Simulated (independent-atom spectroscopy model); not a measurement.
Simulated ion backscattering from a thin film (Rutherford cross sections with L'Ecuyer screening, mean atomic weights, no energy loss or resonances); ideal resolution, and atoms about as light as the ion give no peak. Conditions: 0.2 MeV ¹H ions, scattering angle 165°.

Question: Which composition gives this spectrum?

| energy (keV) | relative intensity |
| --- | --- |
| 186.9 | 23.4 |
| 193.4 | 72.7 |
| 194.5 | 100.0 |

In this model the signal per atom, relative to the largest, is 0.234 for the peak at 186.9, 0.727 for the peak at 193.4, 1.00 for the peak at 194.5.

A. PrNiSn
B. PrNi₂Sn₂
C. Pr₆Ni₃Sn₁₄
D. Pr₂Ni₂Sn

Answer: A. Assignments: 186.9 Ni, 193.4 Sn, 194.5 Pr. Intensity over signal per atom gives Ni 23.4/0.234 ≈ 100, Sn 72.7/0.727 ≈ 100, Pr 100.0/1.00 ≈ 100, in the ratio 1 : 1 : 1.
